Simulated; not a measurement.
**How far is this SiNiW from the hull?**

Theory: DFT PBE, scalar-relativistic, plane waves, PAW. All cells share a 420 eV cutoff and Γ-centred k meshes spaced at most about 0.3 Å⁻¹ (about 0.25 or finer for metals, 2π included). No spin polarisation.

The zero of energy is the elements' standard structures at the same level; no fitted shifts are applied.

All energies are static (0 K, no zero-point motion). These runs have no spin–orbit coupling, which can matter for W.

The competitors are the elements and 11 reference phases of this chemical system (from databases or known types, among them Si2Ni, Si2Ni3, Si2W, Si2W3, Si3Ni, Si3W5, SiNi, SiNi2), relaxed at the same level; some compounds that the Crystallography Open Database lists (Si12Ni31) aren't among them, so the margin is a lower bound.

The candidate was reached from: random cell.

```yaml
crystal:
  lattice:
    - [4.03850, 0.00000, 0.00000]
    - [-2.01925, 3.49744, 0.00000]
    - [0.00000, 0.00000, 2.75853]
  atoms:
    - { symbol: Si, position: [0.66667, 0.33333, 0.50000] }
    - { symbol: Ni, position: [0.33333, 0.66667, 0.50000] }
    - { symbol: W, position: [0.00000, 0.00000, 0.00000] }
```

Q: Where does it stand against these competitors?

A: Not stable. Its formation energy is -0.166 eV/atom. The lowest competing mixture at this composition is this:

```tsv
phase	space group	source	share of atoms	ΔE_f (eV/atom)
W	-	element	0.2500	0.000
SiNi2	Pnma (No. 62)	Materials Project	0.5000	-0.547
Si2W	I4/mmm (No. 139)	Materials Project	0.2500	-0.339
```

The mixture lies at -0.358 eV/atom, and the candidate lies at least 192 meV/atom above it. The candidate matches no cell in the subsets of the Crystallography Open Database and the Materials Project at hand. Whether it is a true minimum wasn't tested by phonons.
